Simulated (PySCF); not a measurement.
**AlO (SMILES [O]=[Al], multiplicity 2): values from several kinds of calculation**

**Molecular properties.** Dipole moment: 5.01 D (M06-2X/def2-TZVPD, PySCF) [1]. Dipole moment: 5.01 D (M06-2X/def2-TZVPD, PySCF) [2]. Dipole moment: 4.15 D (PBE/def2-TZVPD, PySCF) [1]. Dipole moment: 4.36 D (PBE0/def2-TZVPD, PySCF) [1]. Dipole moment: 4.35 D (r2SCAN/def2-TZVPD, PySCF) [2]. Mean static polarisability: 44.9 bohr³ (M06-2X/def2-TZVPD, PySCF) [2]. Mean static polarisability: 44.4 bohr³ (M06-2X/def2-TZVPD, PySCF) [1]. Mean static polarisability: 44.0 bohr³ (PBE/def2-TZVPD, PySCF) [1]. Mean static polarisability: 46.3 bohr³ (PBE0/def2-TZVPD, PySCF) [1]. Mean static polarisability: 45.7 bohr³ (r2SCAN/def2-TZVPD, PySCF) [2].

[1] gas phase, geometry PBE0-D3(BJ)/def2-TZVPD. [2] gas phase, geometry B3LYP-D3(BJ)/def2-TZVPD.

Read each number with its level of theory.
